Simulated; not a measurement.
BaTiO3 in space group Amm2 (No. 38; Ba on 2a, Ti on 2b, O on 4e, O on 2a) at seven volumes, LDA in a plane-wave PAW code, shape and atoms relaxed at each. At the two smallest volumes the polar distortion vanished and the cell relaxed to the cubic perovskite (Pm-3m), exactly or very nearly. One row is withheld.

```tsv
V (Å³/atom)	P (GPa)
11.171	20.63
11.540	12.04
11.908	5.05
12.276	0.00
12.645	-3.85
13.013	-6.67
13.381	?
```

### Question
Fit the shown pressures and predict the withheld one.

### Answer
P = (3/2)B₀(x^(7/2) − x^(5/2))[1 + (3/4)(B′ − 4)(x − 1)] with x = (V₀/V)^(2/3). Least squares on the six rows gives V₀ = 12.277 Å³/atom, B₀ = 148 GPa, B′ = 8.57. At V = 13.381, x = 0.9442 and P = -8.68 GPa. The run itself gave -8.77 GPa. The fit spans the polar and the cubic structure, so its B₀ and B′ describe the whole curve and not one phase.

This is a known low-temperature phase of the composition, computed here without thermal motion. At this level the phase is dynamically unstable at zero pressure (imaginary phonons). No spin polarisation was allowed. Scalar-relativistic: spin–orbit coupling is off unless named, which matters more the heavier the elements.

Potentials: the earlier of the program's two PAW sets. The files were generated under PBE; for other functionals the program regenerates the frozen cores, and for LDA and PBEsol the local potential too.
